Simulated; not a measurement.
An elastic tensor (GPa, Voigt order, standard axes) from PBEsol in a plane-wave PAW code:

```
0.9  0.4  0.6  0.0  0.0  0.0
0.4  0.9  0.6  0.0  0.0  0.0
0.6  0.6  0.6  0.0  0.0  0.0
0.0  0.0  0.0  0.4  0.0  0.0
0.0  0.0  0.0  0.0  0.4  0.0
0.0  0.0  0.0  0.0  0.0  0.5
```

### Question
Pick the material that matches.
A) NbIr, L1₀ or tetragonal B2
B) Ca4Sb2O, I4/mmm (Ca on 4e, Ca on 4c, Sb on 4e, O on 2b)
C) N, P4_2/mnm (N on 4f)
D) MnF2, rutile

### Answer
C, N, P4_2/mnm (N on 4f)

The workflow started from a Materials Project entry (that database holds measured and hypothetical structures alike); the Crystallography Open Database copy checked does not list it. It is not the usual solid phase (space group No. 205). The PBEsol relaxation kept the symmetry of its start; whether a distortion lowers the energy is not shown. The substance is a gas or liquid at ambient conditions. A crystal of weakly bound molecules computed without a dispersion correction: the cell and the soft elastic constants depend strongly on that.

Potentials: the later of the program's two PAW sets.
